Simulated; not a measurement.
The relaxed structure here is a generated cell of TaC: the first start was made by placing the elements on the sites of a structure type, and the end was not matched to a known phase here, so it may be hypothetical. Known forms of TaC include space group No. 225.

A relaxed structure of TaC. Computed with PBEsol (plane waves to 420 eV, PAW, scalar-relativistic).

```xyz
4
Lattice="1.4496 -4.0294 0.0000 1.4496 4.0294 0.0000 0.0000 0.0000 3.7061" Properties=species:S:1:pos:R:3 pbc="T T T"
C      1.4496    -0.7989     0.9265
C      1.4496     0.7989     2.7796
Ta     1.4496    -3.0072     0.9265
Ta     1.4496     3.0072     2.7796
```

Q: Find the space group and the Wyckoff positions (tolerance 0.01 Å).

A: Space group Cmcm (No. 63); a = 2.8993 Å, b = 8.0588 Å, c = 3.7061 Å, α = 90.00°, β = 90.00°, γ = 90.00°

```tsv
atom	site	symmetry	x	y	z
C	4c	m2m	0.0000	0.4009	0.2500
Ta	4c	m2m	0.0000	0.1268	0.2500
```

Q: Give the shortest distances between elements (the closest pairs, up to four, under 3.6 Å).

A: C–Ta 2.21 Å; C–C 2.45 Å; Ta–Ta 2.76 Å.

* **Volume per atom**: 10.82 Å³
* **Band gap**: zero (metallic)
* **Density of states at the Fermi level**: about 0.48 states/eV/atom (0.05 eV Fermi–Dirac broadening, 17×17×13 k-mesh)

No spin polarisation in the result.

The run could not lose the symmetry of its start: the end is stationary, and may be a saddle point rather than a minimum.
